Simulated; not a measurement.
Phonons of a free-standing trilayer of MoS₂ (space group P-6m2, vacuum along c) at Γ.

MoS₂ (space group P-6m2)

```
MoS2
1.0
    3.12150     0.00000     0.00000
   -1.56075     2.70330     0.00000
    0.00000     0.00000    27.64768
Mo S
3 6
Cartesian
  0.00000   1.80220   0.00000
  1.56075   0.90110  21.61248
  1.56075   0.90110   6.03520
  1.56075   0.90110   1.55444
  1.56075   0.90110  26.09324
  0.00000   1.80220  23.16735
  0.00000   1.80220   4.48033
  0.00000   1.80220   7.58708
  0.00000   1.80220  20.06060
```

All values below come from LDA (plane waves to 420 eV, PAW, scalar-relativistic). Harmonic phonons by density-functional perturbation theory on a 10×10×2 k mesh, in cm⁻¹; i marks imaginary ones, q is in fractions of the reciprocal vectors of the cell shown, and the three acoustic modes at Γ are left out. The non-analytic (LO-TO) term is not included, so polar modes at Γ have their transverse values. MoS2 is run without spin polarisation. MoS2 was relaxed with its symmetry unable to fall. This structure comes from the Materials Project: three MoS2 layers, with vacuum between them and their periodic images, not bulk MoS2, whose measured ambient cells at hand have space group No. 194.

```json
[
 {"q": "Γ", "wavenumbers (cm⁻¹)": "18 (×2), 28, 31 (×2), 48, 288 (×2), 289 (×2), 290 (×2), 389 (×2), 391 (×4), 410, 412, 413, 474, 476 (×2)"}
]
```

Highest mode: 476 cm⁻¹ at Γ.
